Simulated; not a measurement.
Input:

Input:
```yaml
crystal:
  lattice:
    - [4.5712568768, 2.6392163884, 3.7724480148]
    - [-4.5712568768, 2.6392163884, 3.7724480148]
    - [0.0, -5.2784327767, 3.7724480148]
  atoms:
    - { symbol: Y, position: [0.0, 0.0, 0.0] }
    - { symbol: Mo, position: [0.5798980795, 0.4400852362, 0.7728861014] }
    - { symbol: Mo, position: [0.4201019205, 0.5599147638, 0.2271138986] }
    - { symbol: Mo, position: [0.7728861014, 0.5798980795, 0.4400852362] }
    - { symbol: Mo, position: [0.2271138986, 0.4201019205, 0.5599147638] }
    - { symbol: Mo, position: [0.4400852362, 0.7728861014, 0.5798980795] }
    - { symbol: Mo, position: [0.5599147638, 0.2271138986, 0.4201019205] }
    - { symbol: S, position: [0.7617483921, 0.7617483921, 0.7617483921] }
    - { symbol: S, position: [0.2382516079, 0.2382516079, 0.2382516079] }
    - { symbol: S, position: [0.6307022254, 0.8730779681, 0.2497847703] }
    - { symbol: S, position: [0.3692977746, 0.1269220319, 0.7502152297] }
    - { symbol: S, position: [0.2497847703, 0.6307022254, 0.8730779681] }
    - { symbol: S, position: [0.7502152297, 0.3692977746, 0.1269220319] }
    - { symbol: S, position: [0.8730779681, 0.2497847703, 0.6307022254] }
    - { symbol: S, position: [0.1269220319, 0.7502152297, 0.3692977746] }
kpoints:
  mp_grid: { grid: [7, 7, 7] }
hamiltonian:
  xc: r2scan
  pseudopotentials: { kind: paw }
scf:
  occupations: { method: gaussian, width: 0.05 }
relax:
  f_tol: 0.01
  max_steps: 60
  cell: { stress_tol: 0.015 }
output: { eigenvalues: true }
```

Output (shortened):

```
Pseudopotential: Y, paw, valence charge 11
Pseudopotential: Mo, paw, valence charge 14
Pseudopotential: S, paw, valence charge 6
Functional definition: r2SCAN
Crystal: 15 atoms, lattice volume = 273.077 Å³
Basis set: ecut = 500 eV, 6955 PW (Γ), exchange–correlation on 192×192×192 points (64 copies of the dense FFT grid, shifted against one another)
Bands: 87, of which v1, the nominal top of the filled ones, is band 72 counted from 1 (71 counted from 0)
Symmetry: 6 space group operations
Space group: R-3 (ITA 148), of the structure as read, at distance tolerance 6.5e-5 Å
k-points: 60 of 343
SCF 1 converged in 8 iterations: F = -40927.849835 eV  dr2 = 2.42e-8
relax step   1: F+E_penalty+E_count = -40927.84983451 eV  Δ(F+E_penalty+E_count) = +0.000e0 eV  max|allowed force component| = 6.505e-3 eV/Å  Δτ_max = 0.0000 Å  P = -0.022 GPa  Ω = 273.077 Å³  (8 SCF iters, dr2 threshold 1.00e-7 eV, accepted)
Crystal: 15 atoms, lattice volume = 272.839 Å³
SCF 2 converged in 7 iterations: F = -40927.849872 eV  dr2 = 6.17e-10
relax step   2: F+E_penalty+E_count = -40927.84987193 eV  Δ(F+E_penalty+E_count) = -3.742e-5 eV  max|allowed force component| = 7.210e-3 eV/Å  Δτ_max = 0.0017 Å  P = +0.048 GPa  Ω = 272.839 Å³  energy of the carried Pulay correction = +6.104e-5 eV  (7 SCF …
Crystal: 15 atoms, lattice volume = 272.993 Å³
SCF 3 converged in 9 iterations: F = -40927.849874 eV  dr2 = 1.07e-12
relax step   3: F+E_penalty+E_count = -40927.84987380 eV  Δ(F+E_penalty+E_count) = -3.929e-5 eV  max|allowed force component| = 9.581e-4 eV/Å  Δτ_max = 0.0007 Å  P = +0.001 GPa  Ω = 272.993 Å³  energy of the carried Pulay correction = +2.164e-5 eV  (9 SCF iters, accepted)
Crystal: 15 atoms, lattice volume = 272.993 Å³
SCF 4 converged in 4 iterations: F = -40927.849854 eV  dr2 = 2.46e-12
relax step   4: F+E_penalty+E_count = -40927.84985386 eV  Δ(F+E_penalty+E_count) = +1.994e-5 eV  max|allowed force component| = 9.581e-4 eV/Å  Δτ_max = 0.0000 Å  P = +0.001 GPa  Ω = 272.993 Å³  stress off target by 1.98e-3 GPa  SCF on the basis re-selected at …
SCF converged after 4 iterations
Stability not checked: this state was not tested for a lower state beside it, because too few of the mixer's solves of this state at the end of the SCF gave a …
Free energy (F): -40927.849854 eV
Harris-Foulkes:  -40927.849854 eV  (|F-HF|=0.00e0)
Internal energy: -40927.842761 eV  (E = F + TS)
E sigma→0 (E₀):  -40927.846307 eV
Entropy (-TS):   -0.007093 eV (-0.473 meV/atom)
Fermi energy:    11.974076 eV
--- Per-component energies (eV) ---
  E_band       = -1025.691545
  E_kinetic    = 3821.641839
  E_local      = -11487.504991  (includes V_loc(G=0)·N_el)
  E_nonlocal   = 1132.588004
  E_hartree    = 4422.458039
  E_xc         = -1981.299694
  E_vxc        = -2525.645656  (∫ρ·V_xc dr)
  E_paw        = -27023.223812  (= ΣΔE_a)
  E_vpaw       = -960.333788  (= ΣTr[D̂ρ^β])
  E_aug_tail   = 0.000035  (compensation charges beyond the density's cutoff)
  E_vtau       = 148.647085  (kinetic-family band-sum trace: ∫τ·v_τ [+ j·A + Jᵃ·Aᵃ] dr)
  E_ewald      = -9810.142870
  E_core_change = -2.359309  (= ΣΔE_core)
  E_smearing   = -0.007093  (= −TS)
  E_closure    =  0.000000  (closes the sum)
  Σ components = -40927.849854   (vs F -40927.849854, Δ=0.00e0)
--- Forces (eV/Å), atoms counted from 1 ---
  atom   1  Y      0.00000000     0.00000000     0.00000000
  atom   2  Mo     0.00090494     0.00034870    -0.00067633
  atom   3  Mo    -0.00090494    -0.00034870     0.00067633
  atom   4  Mo    -0.00075446     0.00060935    -0.00067633
  atom   5  Mo     0.00075446    -0.00060935     0.00067633
  atom   6  Mo    -0.00015049    -0.00095805    -0.00067633
  atom   7  Mo     0.00015049     0.00095805     0.00067633
  atom   8  S      0.00000000     0.00000000     0.00036981
  atom   9  S      0.00000000     0.00000000    -0.00036981
  atom  10  S      0.00073096    -0.00005780    -0.00055798
  atom  11  S     -0.00073096     0.00005780     0.00055798
  atom  12  S     -0.00031542     0.00066194    -0.00055798
  atom  13  S      0.00031542    -0.00066194     0.00055798
  atom  14  S     -0.00041554    -0.00060413    -0.00055798
  atom  15  S      0.00041554     0.00060413     0.00055798
  max |Σ_I F_I| component: 8.13e-18 eV/Å
--- Stress (GPa, compression-positive) ---
        0.001012       0.000000       0.000000
        0.000000       0.001012       0.000000
        0.000000       0.000000       0.001975
  P = ⅓ Tr σ = 0.0013 GPa (0.013 kbar)
--- Band table (eV; the first three rows and the last of 60) ---
  k-point 0: bands = ["-50.7444", "-50.5831", "-50.5628", "-50.5628", "-50.4955", "-50.4955", "-33.1630", "-24.6823", "-24.4863", "-24.4195", "-24.4195", "-24.4069", "-24.4042", "-24.4042", "-23.9555", "-23.9555", "-23.9122", "-23.6967", "-23.6716", …
  k-point 1: bands = ["-50.7439", "-50.5837", "-50.5639", "-50.5628", "-50.4955", "-50.4944", "-33.1630", "-24.6800", "-24.4871", "-24.4245", "-24.4198", "-24.4084", "-24.4026", "-24.3989", "-23.9570", "-23.9546", "-23.9150", "-23.6957", "-23.6723", …
  k-point 2: bands = ["-50.7427", "-50.5852", "-50.5660", "-50.5628", "-50.4955", "-50.4919", "-33.1630", "-24.6748", "-24.4890", "-24.4305", "-24.4207", "-24.4105", "-24.3995", "-24.3931", "-23.9610", "-23.9525", "-23.9200", "-23.6942", "-23.6737", …
  k-point 59: bands = ["-50.7363", "-50.5913", "-50.5709", "-50.5708", "-50.4875", "-50.4875", "-33.1630", "-24.6407", "-24.4907", "-24.4413", "-24.4392", "-24.4148", "-24.3899", "-24.3884", "-23.9579", "-23.9578", "-23.9560", "-23.6623", "-23.6600", …
--- Relaxed structure (3 steps of the walk, 2 accepted, 1 SCFs on fresh bases) ---
  F+E_penalty+E_count = -40927.84985386 eV   max|allowed force component| = 9.581e-4 eV/Å   (the final SCF, on the basis selected at the relaxed cell)
  cell:  # Å, volume = 272.9927 Å³
    - [4.5706631153250346, 2.638873580024668, 3.7722629878595706]
    - [-4.5706631153250346, 2.638873580024668, 3.7722629878595706]
    - [0.0, -5.277747159999338, 3.772262987894546]
  atoms:
    - { symbol: Y, position: [0.0, 0.0, 0.0] }
    - { symbol: Mo, position: [0.5798825069660921, 0.44006313164003624, 0.7728968702222698] }
    - { symbol: Mo, position: [0.4201174930339079, 0.5599368683599637, 0.22710312977773028] }
    - { symbol: Mo, position: [0.7728968702222698, 0.5798825069660922, 0.4400631316400365] }
    - { symbol: Mo, position: [0.22710312977773012, 0.42011749303390783, 0.5599368683599637] }
    - { symbol: Mo, position: [0.44006313164003635, 0.7728968702222698, 0.5798825069660922] }
    - { symbol: Mo, position: [0.5599368683599637, 0.22710312977773017, 0.4201174930339079] }
    - { symbol: S, position: [0.761764711477931, 0.761764711477931, 0.7617647114779313] }
    - { symbol: S, position: [0.23823528852206885, 0.23823528852206885, 0.23823528852206888] }
    - { symbol: S, position: [0.6307622992312301, 0.8730790840886766, 0.24969398892178057] }
    - { symbol: S, position: [0.36923770076876994, 0.12692091591132343, 0.7503060110782195] }
    - { symbol: S, position: [0.24969398892178052, 0.63076229923123, 0.8730790840886767] }
    - { symbol: S, position: [0.7503060110782194, 0.36923770076877005, 0.12692091591132348] }
    - { symbol: S, position: [0.8730790840886766, 0.24969398892178057, 0.6307622992312301] }
    - { symbol: S, position: [0.12692091591132332, 0.7503060110782194, 0.3692377007687699] }
```

Cost: very roughly 8 core-minutes on shared cores.

The workflow started from a Materials Project entry (that database holds measured and hypothetical structures alike); the Crystallography Open Database copy checked does not list it. Its standing as an ambient phase is unchecked. The cell was relaxed with r²SCAN under the symmetry of its start; whether a distortion lowers the energy is not shown. No spin polarisation was allowed. Spin–orbit coupling is left out wherever it is not named.

Potentials: the later of the program's two PAW sets.

The program is a plane-wave DFT code.
